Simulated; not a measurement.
A starting guess for SnSe:

```yaml
crystal:
  lattice:
    - [0.00000, 3.21331, 3.21331]
    - [3.21331, 0.00000, 3.21331]
    - [3.21331, 3.21331, 0.00000]
  atoms:
    - { symbol: Se, position: [0.75000, 0.75000, 0.75000] }
    - { symbol: Sn, position: [0.00000, 0.00000, 0.00000] }
```

Q: What pressure does DFT-PBEsol with PAW potentials find here?

A: 4.3 GPa.

Q: Cell and atoms are relaxed under the start's symmetry. What changes?

A: The volume grows by 11.5 % and the energy changes by -45 meV/atom; space group F-43m. Structure at the end of this first relaxation, on a coarse k-mesh:
```yaml
crystal:
  lattice:
    - [0.00000, 3.33176, 3.33176]
    - [3.33176, 0.00000, 3.33176]
    - [3.33176, 3.33176, 0.00000]
  atoms:
    - { symbol: Se, position: [0.75000, 0.75000, 0.75000] }
    - { symbol: Sn, position: [0.00000, 0.00000, 0.00000] }
```

The cell is a constructed one: a structure type filled with these elements; neither database checked (COD, Materials Project) lists it. It is not the phase usual at ambient conditions (space group No. 62). The PBEsol relaxation kept the symmetry of its start; whether a distortion lowers the energy is not shown. Spin–orbit coupling is left out wherever it is not named.

Potentials: the later of the program's two PAW sets.
